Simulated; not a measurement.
## Formation energy of fluorite-structured PaSb₂

Computed with an electronic-structure code (plane waves, PAW, 420 eV cutoff): PBEsol, scalar-relativistic, collinear spin, 8×8×8 k-mesh, Gaussian smearing of 0.05 eV; PAW files: the program's generated set soft_2.

The start was a prototype's sites filled with these elements, not a measured cell.

The structure is cubic, space group Fm-3m (No. 225). Conventional cell: a = 7.151 Å, b = 7.151 Å, c = 7.151 Å, α = 90.00°, β = 90.00°, γ = 90.00°. Pa (site symmetry m-3m) is surrounded by 8 Sb at 3.10 Å. Sb (site symmetry -43m) is surrounded by 4 Pa at 3.10 Å. (Neighbours are counted to 15 % beyond the shortest distance.)

The elements were computed in their standard states with the same datasets, cutoff and functional (metals past bismuth relaxed, though not below 94.5 % of their measured volumes, the rest of the way estimated from pressure and bulk modulus). Absolute energies hang on the potentials; compare differences alone.

Energy of the relaxed cell (3 atoms, smearing extrapolated to zero): -26283.349 eV. Elements, in eV/atom: Pa -13466.883, Sb -6408.086.

Task: What is the formation energy?

Result: [-26283.349 − (1 × -13466.883 + 2 × -6408.086)] / 3 = -0.10 eV/atom, or -9 kJ per mole of atoms.

The value is for 0 K, without zero-point energy. A negative value shows stability against the elements alone, not against other compounds or structures.

With 43 valence electrons in the calculation's cell and no magnetic order, the bands, two electrons each, can't all be full or empty: band theory demands a metal. (Only strong correlation, outside this picture, could make a Mott insulator of it.)

Spin–orbit coupling, which matters for such heavy elements, is left out. The starting moments died out; a magnetic state reached from other starts isn't excluded.

Run times: 5 of the runs behind this (inputs of 3 atoms) took 5 to 11 s of wall time each (median 5.1 s), on 4 threads of Arm Neoverse V1. Launch command: `dft run input.yaml --threads 4 --pin off --max-ram 4096MiB --backend cpu --events-out ev --progress --plain --runs-dir out`. The hosts were shared with other jobs. The program was a development build.
